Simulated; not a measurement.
## Computed properties of GaPt

GaPt:
```
GaPt
1.0
    4.91951     0.00000     0.00000
    0.00000     4.91951     0.00000
    0.00000     0.00000     4.91951
Ga Pt
4 4
Direct
  0.09282   0.09282   0.09282
  0.40718   0.90718   0.59282
  0.59282   0.40718   0.90718
  0.90718   0.59282   0.40718
  0.39891   0.39891   0.39891
  0.10109   0.60109   0.89891
  0.89891   0.10109   0.60109
  0.60109   0.89891   0.10109
```

Space group P2_13 (No. 198); conventional cell a = b = c = 4.9195 Å, α = β = γ = 90.00°.

Method: plane-wave PAW r²SCAN. Structure relaxed to zero pressure with the same functional. Other levels are named where they apply.

### Cell and energy

```
Item                                                          Result
-----------------------------------------------------  -------------
Volume per atom                                             14.88 Å³
Density                                                  14.77 g/cm³
Formation energy from the elements (no fitted shifts)  -0.68 eV/atom
```

### Electronic structure

```
Property                                                                     Value
------------------------------------  --------------------------------------------
Electronic character                                             metallic (no gap)
Density of states at the Fermi level  0.19 states/eV per atom (mean over ±0.08 eV)
Gap with spin–orbit coupling                                       none (metallic)
```

### Phonons

```
Item                                           Result
-----------------------------  ----------------------
Highest zone-centre frequency                222 cm⁻¹
Zone-centre stability          no imaginary mode at Γ
```

### Charges

```
Item                          Value
-------------  --------------------
Bader charges  Ga +0.82, Pt -0.82 e
```

The workflow started from a Materials Project entry (that database holds measured and hypothetical structures alike); the Crystallography Open Database copy checked does not list it. The structure is the ordered, chiral FeSi type (B20). Whether it is the stable phase at ambient conditions was not checked. Symmetry was held in the r²SCAN relaxation. No spin polarisation was allowed. As this level gives no gap, phonon frequencies hold no LO–TO term and depend on the k-mesh and smearing (Fermi–Dirac, 0.1 eV here). The references are the lowest solids computed at this level, not always the standard phases. Scalar-relativistic: spin–orbit coupling is off unless named, which matters more the heavier the elements.

Potentials: the later of the program's two PAW sets.
